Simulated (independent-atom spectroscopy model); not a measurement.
Model calculation of the angle-resolved photoelectron peak ratio of a uniform film on a substrate, with effective attenuation lengths from TPP-2M inelastic mean free paths (nominal band gaps) corrected for elastic scattering by the single-scattering albedo, Dirac-Hartree-Slater cross sections, magic-angle geometry in the dipole approximation. Angles are from the surface normal. Film AlAs (3.69 g/cm³) on SiC (3.21 g/cm³), photon energy 1486.7 eV, peaks As 3p3/2 (film) and C 1s (substrate).

Attenuation lengths: 2.58 nm for the film peak in the film, 2.34 nm for the substrate peak in the film and 2.32 nm in the substrate.

Question: The model is R = R∞·[1 − exp(−d/(L_f cos θ))]/exp(−d/(L_s cos θ)), with L_f and L_s the lengths of the film and substrate peaks in the film, and R∞ = 1.359 the ratio of the two bulk signals. How thick is the film?

| emission angle (°) | film/substrate ratio |
| --- | --- |
| 0 | 0.188 |
| 10 | 0.191 |
| 20 | 0.201 |
| 30 | 0.220 |
| 40 | 0.252 |
| 45 | 0.275 |
| 50 | 0.306 |
| 55 | 0.348 |

Answer: d = 0.33 nm. At normal emission 1 − exp(−d/L_f) = 0.120 and exp(−d/L_s) = 0.868, which gives R ≈ 0.188.
